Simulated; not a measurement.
**Fields on a plane of Zn2SbN3 (space group Cmc2_1)**

```
CELL_PARAMETERS angstrom
      4.92217    -2.83452     0.00000
      4.92217     2.83452     0.00000
      0.00000     0.00000     5.34227
ATOMIC_POSITIONS crystal
  Zn 0.66382 0.99207 0.70558
  Zn 0.33618 0.00793 0.20558
  Zn 0.00793 0.33618 0.70558
  Zn 0.99207 0.66382 0.20558
  Sb 0.68019 0.31981 0.19540
  Sb 0.31981 0.68019 0.69540
  N  0.66850 0.99914 0.07891
  N  0.33150 0.00086 0.57891
  N  0.00086 0.33150 0.07891
  N  0.99914 0.66850 0.57891
  N  0.66026 0.33974 0.57533
  N  0.33974 0.66026 0.07533
```

The slice is a (100) plane (indices of the conventional cell) through the point (0.664, 0.992, 0.706) (fractional), spanned by u = [001] and v = [1 -1 0] in vectors of this cell: u (5.34 Å) and v (5.67 Å, at 90° to u). It covers one period; positions are fractions (u, v).

Atoms on it: Zn at (0.00, 0.00); Zn at (0.50, 0.33); N at (0.37, 1.00), 0.1 Å off the plane; N at (0.87, 0.33), 0.1 Å off the plane. No other atoms lie within 1 Å of the plane.

Calculation: LDA (plane waves to 420 eV, PAW, scalar-relativistic). k mesh 6×6×5. These are valence fields of a PAW run, semicore shells included where kept as valence: close to a nucleus they are smooth pseudo fields. Spin-orbit coupling is left out, though Sb is heavy. This structure of Zn2SbN3 comes from the Materials Project and wasn't matched to a measured cell, so whether it has been observed is unchecked. Zn2SbN3 was relaxed with its symmetry unable to fall.

| v \ u | 0.00 | 0.13 | 0.26 | 0.39 | 0.52 | 0.65 | 0.78 | 0.91 |
|---|---|---|---|---|---|---|---|---|
| 0.92 | x | <1.0 | x | x | 6.1 | 8.7 | 6.4 | x |
| 0.83 | <1.0 | 5.7 | 8.7 | 6.4 | 7.2 | 8.2 | 8.4 | 3.5 |
| 0.75 | 7.6 | 8.4 | 9.4 | 8.5 | 7.4 | 8.3 | 9.3 | 8.4 |
| 0.67 | 8.2 | 8.6 | 9.4 | 8.9 | 8.1 | 8.7 | 9.4 | 8.8 |
| 0.58 | 7.5 | 8.1 | 9.3 | 8.7 | 7.7 | 8.7 | 9.4 | 8.3 |
| 0.50 | 7.1 | 8.0 | 8.7 | 5.3 | <1.0 | 6.8 | 8.6 | 6.7 |
| 0.42 | 4.3 | 8.6 | 7.5 | x | x | <1.0 | x | x |
| 0.33 | x | 9.2 | 6.6 | x | x | <1.0 | x | x |
| 0.25 | 3.8 | 9.0 | 7.6 | x | x | <1.0 | x | x |
| 0.17 | <1.0 | 6.0 | 8.5 | 3.5 | <1.0 | 6.6 | 7.8 | 2.5 |
| 0.08 | x | <1.0 | x | x | 6.4 | 9.0 | 6.7 | x |
| 0.00 | x | x | x | x | x | 9.2 | 5.6 | x |

Values: electrostatic potential energy of an electron, from the cell's mean, in eV. Points within 0.8 Å of a nucleus are blanked (x), as the pseudised field means little there. Values under 1 eV are set to 1. The zero, the cell's mean, hangs on the PAW cores.

```tsv
v \ u	0.00	0.13	0.26	0.39	0.52	0.65	0.78	0.91
0.92	0.02	0.17	0.81	0.72	0.67	0.08	0.12	0.11
0.83	0.20	0.16	0.49	0.64	0.38	0.06	0.07	0.15
0.75	0.10	0.07	0.09	0.17	0.13	0.04	0.03	0.08
0.67	0.05	0.03	0.02	0.03	0.05	0.02	0.02	0.04
0.58	0.14	0.05	0.03	0.07	0.09	0.06	0.09	0.15
0.50	0.43	0.09	0.06	0.13	0.20	0.16	0.52	0.61
0.42	0.73	0.12	0.09	0.16	0.04	0.19	0.82	0.76
0.33	0.78	0.14	0.11	0.07	x	0.18	0.80	x
0.25	0.78	0.11	0.12	0.14	0.01	0.18	0.82	0.81
0.17	0.22	0.13	0.44	0.45	0.19	0.13	0.55	0.44
0.08	0.02	0.17	0.81	0.80	0.67	0.07	0.14	0.10
0.00	x	0.12	0.85	x	0.75	0.08	0.15	0.02
```

Values: electron localisation function (ELF). Points within 0.4 Å of a nucleus are blanked (x), as the pseudised field means little there.
